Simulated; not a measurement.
A starting guess for HfSiO4:

```
CELL_PARAMETERS angstrom
     -3.28625     3.28625     2.98160
      3.28625    -3.28625     2.98160
      3.28625     3.28625    -2.98160
ATOMIC_POSITIONS crystal
  Hf 0.75000 0.25000 0.50000
  Hf 0.00000 0.00000 0.00000
  Si 0.25000 0.75000 0.50000
  Si 0.50000 0.50000 0.00000
  O  0.13530 0.31980 0.81550
  O  0.06980 0.75430 0.68450
  O  0.50430 0.31980 0.18450
  O  0.06980 0.38530 0.31550
  O  0.61470 0.93020 0.68450
  O  0.68020 0.86470 0.18450
  O  0.24570 0.93020 0.31550
  O  0.68020 0.49570 0.81550
```

Task: What pressure and largest force component does PBEsol (plane waves, PAW) find here?

Result: 1.3 GPa and 0.31 eV/Å.

Task: Cell and atoms are relaxed under the start's symmetry. What changes?

Result: The volume grows by 0.3 % and the energy changes by -1 meV/atom; space group I4_1/amd. Structure at the end of this first relaxation, on a 6×6×6 k-mesh:
```
CELL_PARAMETERS angstrom
     -3.29104     3.29104     2.98304
      3.29104    -3.29104     2.98304
      3.29104     3.29104    -2.98304
ATOMIC_POSITIONS crystal
  Hf 0.75000 0.25000 0.50000
  Hf 0.00000 0.00000 0.00000
  Si 0.25000 0.75000 0.50000
  Si 0.50000 0.50000 0.00000
  O  0.13333 0.31813 0.81521
  O  0.06813 0.75292 0.68479
  O  0.50292 0.31813 0.18479
  O  0.06813 0.38333 0.31521
  O  0.61667 0.93187 0.68479
  O  0.68187 0.86667 0.18479
  O  0.24708 0.93187 0.31521
  O  0.68187 0.49708 0.81521
```

The PBEsol relaxation kept the symmetry of its start. The run is not spin-polarised. Spin–orbit coupling is left out wherever it is not named.

Potentials: the later of the program's two PAW sets.
